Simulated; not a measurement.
¹¹⁹Sn Mössbauer parameters in Zr5GaSn3

Cell: a computed structure from the Materials Project (it need not be an observed phase), atoms as given.

Space group P6_3/mcm (No. 193); a = 8.6934, c = 5.8969 Å, γ = 120.00°.

| site | Wyckoff | site symmetry | x | y | z |
| --- | --- | --- | --- | --- | --- |
| Zr1 | 6g | m2m | 0.0000 | 0.2649 | 0.2500 |
| Zr4 | 4d | 3.2 | 0.6667 | 0.3333 | 0.5000 |
| Ga | 2b | -3.m | 0.0000 | 0.0000 | 0.0000 |
| Sn | 6g | m2m | 0.6114 | 0.0000 | 0.2500 |

One atom of each set is listed.

Level of theory: DFT, r2SCAN, plane waves and PAW, scalar-relativistic, 500 eV cutoff, Γ-centred 5×5×6 k-points, Fermi–Dirac smearing 0.05 eV.

Isomer shifts (against SnO₂) follow from the electron density at the nucleus, δ = α(ρ − ρ₀), with α = 0.093 mm s⁻¹ a₀³ and ρ₀ = 183072.84 a₀⁻³ from a line fitted to 8 measured compounds at this level of theory (rms miss 0.14 mm/s). ΔE_Q = ½eQV_zz(1 + η²/3)^½ with Q = -0.132 b for the 23.9 keV state.

**Question.** Where do the absorption lines lie?

**Answer.** Sn (6 atoms a cell): δ = 1.67, |ΔE_Q| = 0.83 mm/s, a doublet at 1.25 and 2.09 mm/s.

The run finds no gap above 0.1 eV (a metal, or nearly one), so the gradients can move by 10 % or more with the k-mesh. Without spin–orbit coupling (the program notes it for Sn and Zr) the gradients can shift by some per cent, and by up to a factor of two, as the program warns. With these PAW files V_zz is typically within 2 to 3 % of all-electron values, but misses above 10 % occur on Sn.

Timing: the run behind this (18 atoms in its input) took 4.1 min of wall time on one thread of Arm Neoverse V1, with a peak memory of 2 GiB. Command: `dft run input.yaml --threads 1 --pin off --max-ram 3072MiB --backend cpu --events-out ev --progress --plain --runs-dir out`. The host was shared with other jobs. The program was a development build.
